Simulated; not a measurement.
GaInZnO4:
```yaml
crystal:
  lattice:
    - [3.24135, 0.00000, 0.00000]
    - [-1.62067, 2.80709, 0.00000]
    - [0.00000, 0.00000, 40.00000]
  atoms:
    - { symbol: O, position: [0.00000, 0.00000, 0.58669] }
    - { symbol: Ga, position: [0.33333, 0.66667, 0.42622] }
    - { symbol: O, position: [0.33333, 0.66667, 0.47161] }
    - { symbol: Zn, position: [0.66667, 0.33333, 0.58271] }
    - { symbol: O, position: [0.66667, 0.33333, 0.52670] }
    - { symbol: In, position: [0.00000, 0.00000, 0.50423] }
    - { symbol: O, position: [0.00000, 0.00000, 0.41331] }
```
Free-standing layer in the xy plane with vacuum along z and no interaction between images.

Relaxed with r²SCAN+D4. Special points in fractions of this cell's reciprocal vectors: Γ (0.000, 0.000, 0.000); M (0.500, 0.000, 0.000); K (0.333, 0.333, 0.000).

**Question.** List the band energies nearest the Fermi level at these points for the unnamed program at the r²SCAN+D4 with spin–orbit coupling level (PAW).

**Answer.** In eV from the Fermi level; about four levels below and three above (degenerate sets whole), none deeper than 8.9 eV; … stands for higher levels left out; points with the same levels are listed once.

| k | below | above |
|---|---|---|
| Γ | -1.97 -1.97 -0.92 -0.92 | 0.18 0.18 0.26 0.26 |
| M | -1.68 -1.68 -0.78 -0.78 | 2.49 2.49 … |
| K | -2.25 -2.24 -0.69 -0.67 | … |

Space group P3m1 (InGaZnO4 single slab-type). The layer was typed in or built on a layer type; whether it exists free-standing was not checked. Symmetry was held in the r²SCAN+D4 relaxation; whether a distortion lowers the energy is not shown.

Potentials: the later of the program's two PAW sets.
